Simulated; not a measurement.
Input:

Input:
```yaml
crystal:
  lattice:
    - [1.5113840577, 0.8725979925, 4.9537565722]
    - [-1.5113840577, 0.8725979925, 4.9537565722]
    - [0.0, -1.7451959851, 4.9537565722]
  atoms:
    - { symbol: Ti, position: [0.7492017192, 0.7492017192, 0.7492017192] }
    - { symbol: Ti, position: [0.2507982808, 0.2507982808, 0.2507982808] }
    - { symbol: C, position: [0.0, 0.0, 0.0] }
    - { symbol: N, position: [0.5, 0.5, 0.5] }
kpoints:
  mp_grid: { grid: [16, 16, 16] }
hamiltonian:
  xc: r2scan
  pseudopotentials: { paw: { folder: ./paw }, kind: paw }
scf:
  occupations: { method: gaussian, width: 0.05 }
relax:
  f_tol: 0.01
  max_steps: 60
  cell: { stress_tol: 0.03 }
output: { eigenvalues: true }
```

Output (shortened):

```
basis.fft_grid_basis auto: the FFT boxes are laid along the combinations [[1, 0, -1], [0, 1, -1], [0, 0, 1]] of the cell's own vectors, 3.023, 3.023 and 5.252 …
Pseudopotential: Ti, paw, valence charge 12
Pseudopotential: C, paw, valence charge 4
Pseudopotential: N, paw, valence charge 5
Functional definition: r2SCAN
Crystal: 4 atoms, lattice volume = 39.199 Å³
Basis set: ecut = 500 eV, 1033 PW (Γ), FFT grids on a1−a3, a2−a3, a3, exchange–correlation on 96×96×160 points (64 copies of the dense FFT grid, shifted against one another)
Bands: 21, of which v1, the nominal top of the filled ones, is band 17 counted from 1 (16 counted from 0)
Symmetry: 12 space group operations
Space group: R-3m (ITA 166), of the structure as read, at distance tolerance 3.4e-5 Å
k-points: 417 of 4096
SCF iter   1: F=—  HF=-5653.344009 eV  |F-HF|=—  |Δ(HF+E_count)|=         —  Δρ=1.35e-1  dr2=1.18e1  dr2_τ=9.85e-1  ethr=3.10e-3  ⟨swp⟩=4.8  Hψ=33620  notcnv=0
preconditioner: auto → Kerker (q_TF=auto, 2.651 Å⁻¹)
SCF iter   2: F=—  HF=-5651.355506 eV  |F-HF|=—  |Δ(HF+E_count)|=    1.99e0  Δρ=4.25e-2  dr2=1.55e0  dr2_τ=1.79e-1  ethr=3.10e-3  ⟨swp⟩=3.1  Hψ=20414  notcnv=0  defer=158
SCF iter   3: F=—  HF=-5651.252070 eV  |F-HF|=—  |Δ(HF+E_count)|=   1.03e-1  Δρ=2.16e-2  dr2=3.10e-1  dr2_τ=1.55e-2  ethr=3.10e-3  ⟨swp⟩=2.1  Hψ=13260  notcnv=0  defer=159
SCF iter   4: F=—  HF=-5651.251999 eV  |F-HF|=—  |Δ(HF+E_count)|=   7.09e-5  Δρ=9.08e-3  dr2=7.71e-2  dr2_τ=5.79e-3  ethr=9.39e-4  ⟨swp⟩=2.3  Hψ=16384  notcnv=0  defer=145
SCF iter   5: F=—  HF=-5651.246506 eV  |F-HF|=—  |Δ(HF+E_count)|=   5.49e-3  Δρ=2.71e-3  dr2=6.07e-3  dr2_τ=2.12e-4  ethr=2.34e-4  ⟨swp⟩=2.1  Hψ=13017  notcnv=0  defer=140
SCF iter   6: F=—  HF=-5651.246710 eV  |F-HF|=—  |Δ(HF+E_count)|=   2.04e-4  Δρ=9.33e-4  dr2=2.70e-4  dr2_τ=8.01e-6  ethr=1.84e-5  ⟨swp⟩=2.0  Hψ=14690  notcnv=0  defer=136
SCF iter   7: F=—  HF=-5651.246852 eV  |F-HF|=—  |Δ(HF+E_count)|=   1.42e-4  Δρ=2.02e-4  dr2=2.94e-5  dr2_τ=4.42e-7  ethr=8.18e-7  ⟨swp⟩=2.0  Hψ=11910  notcnv=0  defer=136
SCF iter   8: F=—  HF=-5651.246851 eV  |F-HF|=—  |Δ(HF+E_count)|=   8.01e-7  Δρ=8.03e-5  dr2=2.31e-6  dr2_τ=1.42e-7  ethr=8.91e-8  ⟨swp⟩=2.2  Hψ=12862  notcnv=0  defer=136
SCF iter  10: F=-5651.246853 eV  HF=-5651.246853 eV  |F-HF|=2.77e-9  |Δ(HF+E_count)|=   1.31e-7  Δρ=3.34e-6  dr2=3.96e-9  dr2_τ=1.16e-10  ethr=3.03e-10  ⟨swp⟩=6.5  Hψ=32638  notcnv=0
the search or the solves at the SCF's close seem to have found levels that the self-consistency loop had missed (the run counts 1) …
SCF 1 converged in 10 iterations: F = -5651.246853 eV  dr2 = 3.96e-9
relax step   1: F+E_penalty+E_count = -5651.24685257 eV  Δ(F+E_penalty+E_count) = +0.000e0 eV  max|allowed force component| = 2.155e-2 eV/Å  Δτ_max = 0.0000 Å  P = -0.014 GPa  Ω = 39.199 Å³  (10 SCF iters, dr2 threshold 1.00e-7 eV, accepted)
Crystal: 4 atoms, lattice volume = 39.197 Å³
iter 1 solved again at ethr=2.92e-8 eV; its pass at ethr=3.10e-3 eV (dr2=9.64e-6 eV) is discarded
SCF iter   1: F=—  HF=-5651.246750 eV  |F-HF|=—  |Δ(HF+E_count)|=         —  Δρ=1.87e-4  dr2=9.58e-6  dr2_τ=1.19e-4  ethr=2.92e-8  ⟨swp⟩=3.0  Hψ=55663  notcnv=0
preconditioner: auto → Kerker (q_TF=auto, 2.651 Å⁻¹)
SCF iter   2: F=—  HF=-5651.246842 eV  |F-HF|=—  |Δ(HF+E_count)|=   9.13e-5  Δρ=9.19e-5  dr2=2.72e-6  dr2_τ=2.00e-7  ethr=2.90e-8  ⟨swp⟩=2.0  Hψ=15661  notcnv=0
SCF iter   3: F=—  HF=-5651.246842 eV  |F-HF|=—  |Δ(HF+E_count)|=   9.03e-8  Δρ=3.36e-5  dr2=3.42e-7  dr2_τ=5.21e-8  ethr=8.25e-9  ⟨swp⟩=2.0  Hψ=11544  notcnv=0
SCF iter   4: F=-5651.246842 eV  HF=-5651.246842 eV  |F-HF|=2.21e-8  |Δ(HF+E_count)|=   9.70e-9  Δρ=1.40e-5  dr2=1.03e-7  dr2_τ=4.25e-9  ethr=8.28e-10  ⟨swp⟩=4.1  Hψ=26612  notcnv=0
SCF 2 converged in 4 iterations: F = -5651.246842 eV  dr2 = 1.03e-7
relax step   2: F+E_penalty+E_count = -5651.24684177 eV  Δ(F+E_penalty+E_count) = +1.080e-5 eV  max|allowed force component| = 7.241e-3 eV/Å  Δτ_max = 0.0007 Å  P = -0.010 GPa  Ω = 39.197 Å³  energy of the carried Pulay correction = +1.464e-6 eV  (4 SCF …
Crystal: 4 atoms, lattice volume = 39.196 Å³
iter 1 solved again at ethr=1.02e-8 eV; its pass at ethr=3.10e-3 eV (dr2=3.38e-6 eV) is discarded
SCF iter   1: F=—  HF=-5651.246899 eV  |F-HF|=—  |Δ(HF+E_count)|=         —  Δρ=8.40e-5  dr2=2.85e-6  dr2_τ=2.31e-5  ethr=1.02e-8  ⟨swp⟩=2.9  Hψ=54517  notcnv=0
preconditioner: auto → Kerker (q_TF=auto, 2.651 Å⁻¹)
SCF iter   2: F=—  HF=-5651.246918 eV  |F-HF|=—  |Δ(HF+E_count)|=   1.91e-5  Δρ=3.78e-5  dr2=5.37e-7  dr2_τ=5.53e-8  ethr=8.63e-9  ⟨swp⟩=2.0  Hψ=15658  notcnv=0
SCF iter   3: F=—  HF=-5651.246918 eV  |F-HF|=—  |Δ(HF+E_count)|=   2.86e-8  Δρ=1.41e-5  dr2=1.06e-7  dr2_τ=3.78e-9  ethr=1.63e-9  ⟨swp⟩=2.0  Hψ=10446  notcnv=0
SCF iter   4: F=—  HF=-5651.246918 eV  |F-HF|=—  |Δ(HF+E_count)|=   8.76e-9  Δρ=3.97e-6  dr2=1.41e-8  dr2_τ=9.80e-10  ethr=3.22e-10  ⟨swp⟩=2.0  Hψ=11865  notcnv=0
SCF iter   5: F=—  HF=-5651.246918 eV  |F-HF|=—  |Δ(HF+E_count)|=   1.54e-9  Δρ=2.45e-6  dr2=3.42e-9  dr2_τ=1.99e-10  ethr=4.26e-11  ⟨swp⟩=2.0  Hψ=11800  notcnv=0
SCF iter   6: F=—  HF=-5651.246918 eV  |F-HF|=—  |Δ(HF+E_count)|=  1.46e-11  Δρ=9.91e-7  dr2=3.45e-10  dr2_τ=5.54e-11  ethr=1.04e-11  ⟨swp⟩=2.0  Hψ=12314  notcnv=0
SCF iter   7: F=-5651.246918 eV  HF=-5651.246918 eV  |F-HF|=1.91e-11  |Δ(HF+E_count)|=  9.09e-12  Δρ=2.29e-7  dr2=9.83e-12  dr2_τ=1.81e-12  ethr=1.00e-12  ⟨swp⟩=4.4  Hψ=37746  notcnv=0
SCF 3 converged in 7 iterations: F = -5651.246918 eV  dr2 = 9.83e-12
relax step   3: F+E_penalty+E_count = -5651.24691835 eV  Δ(F+E_penalty+E_count) = -6.577e-5 eV  max|allowed force component| = 2.486e-3 eV/Å  Δτ_max = 0.0007 Å  P = -0.002 GPa  Ω = 39.196 Å³  energy of the carried Pulay correction = +2.353e-6 eV  (7 SCF iters, accepted)
Crystal: 4 atoms, lattice volume = 39.196 Å³
iter 1 solved again at ethr=1.63e-8 eV; its pass at ethr=3.10e-3 eV (dr2=5.37e-6 eV) is discarded
SCF iter   1: F=—  HF=-5651.246913 eV  |F-HF|=—  |Δ(HF+E_count)|=         —  Δρ=4.96e-5  dr2=1.72e-8  dr2_τ=1.94e-9  ethr=1.63e-8  ⟨swp⟩=3.3  Hψ=57591  notcnv=0
preconditioner: auto → Kerker (q_TF=auto, 2.651 Å⁻¹)
SCF iter   2: F=—  HF=-5651.246917 eV  |F-HF|=—  |Δ(HF+E_count)|=   4.45e-6  Δρ=2.51e-5  dr2=4.36e-9  dr2_τ=1.03e-7  ethr=5.21e-11  ⟨swp⟩=2.7  Hψ=13260  notcnv=0
SCF iter   3: F=—  HF=-5651.246919 eV  |F-HF|=—  |Δ(HF+E_count)|=   1.46e-6  Δρ=9.87e-7  dr2=2.58e-10  dr2_τ=7.63e-11  ethr=1.32e-11  ⟨swp⟩=2.0  Hψ=14860  notcnv=0
SCF iter   4: F=—  HF=-5651.246919 eV  |F-HF|=—  |Δ(HF+E_count)|=  5.84e-10  Δρ=3.76e-7  dr2=2.64e-11  dr2_τ=6.23e-12  ethr=1.00e-12  ⟨swp⟩=2.0  Hψ=11659  notcnv=0
SCF iter   5: F=-5651.246919 eV  HF=-5651.246919 eV  |F-HF|=0.00e0  |Δ(HF+E_count)|=  1.47e-10  Δρ=1.14e-7  dr2=7.96e-12  dr2_τ=6.33e-13  ethr=1.00e-12  ⟨swp⟩=5.8  Hψ=34945  notcnv=0
SCF 4 converged in 5 iterations: F = -5651.246919 eV  dr2 = 7.96e-12
relax step   4: F+E_penalty+E_count = -5651.24691860 eV  Δ(F+E_penalty+E_count) = -2.541e-7 eV  max|allowed force component| = 2.492e-3 eV/Å  Δτ_max = 0.0000 Å  P = -0.002 GPa  Ω = 39.196 Å³  stress off target by 4.29e-3 GPa  SCF on the basis re-selected at …
basis re-selected at this cell: Δ(F+E_penalty+E_count) = -2.541e-7 eV, ΔP =  0.000 GPa vs the last step
the relaxation is at rest under the 12 symmetry operations that the run kept from its start: a minimum is not shown …
SCF converged after 5 iterations
Stability not checked: this state was not tested for a lower state beside it, because too few of the mixer's solves of this state at the end of the SCF gave a …
Free energy (F): -5651.246919 eV
Harris-Foulkes:  -5651.246919 eV  (|F-HF|=0.00e0)
Internal energy: -5651.245761 eV  (E = F + TS)
E sigma→0 (E₀):  -5651.246340 eV
Entropy (-TS):   -0.001157 eV (-0.289 meV/atom)
Fermi energy:    16.198115 eV
--- Per-component energies (eV) ---
  E_band       = -235.593839
  E_kinetic    = 779.143839
  E_local      = -1656.301276  (includes V_loc(G=0)·N_el)
  E_nonlocal   = 174.568931
  E_hartree    = 647.665978
  E_xc         = -333.453042
  E_vxc        = -473.446853  (∫ρ·V_xc dr)
  E_paw        = -2330.174446  (= ΣΔE_a)
  E_vpaw       = -383.475187  (= ΣTr[D̂ρ^β])
  E_aug_tail   = -0.000023  (compensation charges beyond the density's cutoff)
  E_vtau       = 28.584828  (kinetic-family band-sum trace: ∫τ·v_τ [+ j·A + Jᵃ·Aᵃ] dr)
  E_ewald      = -2932.134471
  E_core_change = -0.561251  (= ΣΔE_core)
  E_smearing   = -0.001157  (= −TS)
  E_closure    =  0.000000  (closes the sum)
  Σ components = -5651.246919   (vs F -5651.246919, Δ=0.00e0)
  [band-id]    e_kinetic+e_local+e_nonlocal+2·e_hartree+e_vxc+e_vpaw+e_augmentation_tail+e_vtau = -235.593785   (vs E_band -235.593839, Δ=5.39e-5)
--- Forces (eV/Å), atoms counted from 1 ---
  atom   1  Ti     0.00000000     0.00000000     0.00249227
  atom   2  Ti     0.00000000     0.00000000    -0.00249227
  atom   3  C      0.00000000     0.00000000     0.00000000
  atom   4  N      0.00000000     0.00000000     0.00000000
  max |Σ_I F_I| component: 0.0 eV/Å
--- Stress (GPa, compression-positive) ---
       -0.004292       0.000000       0.000000
        0.000000      -0.004292       0.000000
        0.000000       0.000000       0.003124
  P = ⅓ Tr σ = -0.0018 GPa (-0.018 kbar)
--- Band table (eV; the first three rows and the last of 417) ---
  k-point 0: bands = ["-43.7415", "-43.6559", "-19.2680", "-18.7283", "-18.7283", "-18.6843", "-18.6783", "-18.6783", "-0.7963", "4.3196", "8.6659", "11.3636", "11.3636", "15.5421", "15.7478", "15.7478", "16.0696", "16.0909", "16.0909", "17.1389", "17.1389"]
  k-point 1: bands = ["-43.7385", "-43.6545", "-19.2588", "-18.7442", "-18.7316", "-18.6969", "-18.6867", "-18.6825", "-0.7472", "4.3107", "8.7618", "11.3655", "11.3912", "14.9386", "15.1700", "15.3036", "16.0660", "16.4526", "16.5307", "17.3296", "17.7898"]
  k-point 2: bands = ["-43.7298", "-43.6508", "-19.2320", "-18.7895", "-18.7491", "-18.7408", "-18.6942", "-18.6940", "-0.6098", "4.3011", "9.0272", "11.3480", "11.4661", "13.8493", "14.5336", "14.7520", "16.0307", "16.8071", "17.0841", "17.8270", "18.1880"]
  k-point 416: bands = ["-43.7019", "-43.6958", "-18.9891", "-18.9763", "-18.7061", "-18.7061", "-18.7008", "-18.7008", "-0.5076", "3.4725", "11.3518", "11.8831", "12.0582", "12.0582", "13.4672", "13.4672", "17.1016", "17.1016", "17.2789", "17.2789", "17.4908"]
--- Relaxed structure (3 steps of the walk, 2 accepted, 1 SCFs on fresh bases) ---
  F+E_penalty+E_count = -5651.24691860 eV   max|allowed force component| = 2.492e-3 eV/Å   (the final SCF, on the basis selected at the relaxed cell)
  cell:  # Å, volume = 39.1958 Å³
    - [1.5119540708199557, 0.8729270897735995, 4.949619038755933]
    - [-1.5119540708199557, 0.8729270897735995, 4.949619038755933]
    - [0.0, -1.7458541795971567, 4.949619038747122]
  atoms:
    - { symbol: Ti, position: [0.7492491660843486, 0.7492491660843486, 0.7492491660843487] }
    - { symbol: Ti, position: [0.2507508339156514, 0.2507508339156514, 0.2507508339156514] }
    - { symbol: C, position: [0.0, 0.0, 0.0] }
    - { symbol: N, position: [0.5, 0.5, 0.5] }
```

Cost: roughly 2.8 core-minutes on shared cores.

The first step of the workflow began from a Materials Project structure, measured or hypothetical; the Crystallography Open Database copy checked does not list it. Whether it is the stable phase at ambient conditions was not checked. The r²SCAN relaxation kept the symmetry of its start; whether a distortion lowers the energy is not shown. No spin polarisation was allowed.

Potentials: the earlier of the program's two PAW sets. The files were generated under PBE; for other functionals the program regenerates the frozen cores, and for LDA and PBEsol the local potential too.

The program is a plane-wave DFT code.
